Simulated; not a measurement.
Relaxed-ion elastic tensor of K3IO (anti-perovskite, Pm-3m) in GPa (Voigt order), LDA in a plane-wave PAW code; density 3.19 g/cm³, 27.06 Å³ per atom.

```
55.9  11.4  11.4   0.0   0.0   0.0
11.4  55.9  11.4   0.0   0.0   0.0
11.4  11.4  55.9   0.0   0.0   0.0
 0.0   0.0   0.0  13.9   0.0   0.0
 0.0   0.0   0.0   0.0  13.9   0.0
 0.0   0.0   0.0   0.0   0.0  13.9
```

Is the crystal mechanically stable?

Yes: the smallest eigenvalue of C is 13.9 GPa.

Work out the Voigt, Reuss and Hill averages.

K_V = 26.2, K_R = 26.2, K_H = 26.2; G_V = 17.2, G_R = 16.3, G_H = 16.8 GPa.

Give Young's modulus, Poisson's ratio, Pugh's ratio and the universal anisotropy index.

E = 9KG/(3K + G) = 41.5 GPa; ν = 0.24; K/G = 1.56 (brittle by the Pugh limit of 1.75); A_U = 5G_V/G_R + K_V/K_R − 6 = 0.27.

Estimate the sound speeds and the Debye temperature.

v_l = √((K + 4G/3)/ρ) = 3900 m/s, v_t = √(G/ρ) = 2290 m/s, mean 2540 m/s; Θ = (h/k)(3n/4πV)^(1/3) v_m = 252 K.

Give the Zener ratio and Young's modulus along [100], [110] and [111].

A = 2C44/(C11 − C12) = 0.62; 1/E = S11 − 2(S11 − S12 − S44/2)Γ with Γ = 0, 1/4, 1/3 gives 52.1, 38.5, 35.4 GPa.

The first step of the workflow began from a Materials Project structure, measured or hypothetical; the Crystallography Open Database files this formula in space group No. 221, but the cells were not matched. Whether it is the stable phase at ambient conditions was not checked. The LDA relaxation kept the symmetry of its start; phonons on a q-mesh show no instability. Spin–orbit coupling is left out wherever it is not named.

Potentials: the later of the program's two PAW sets.
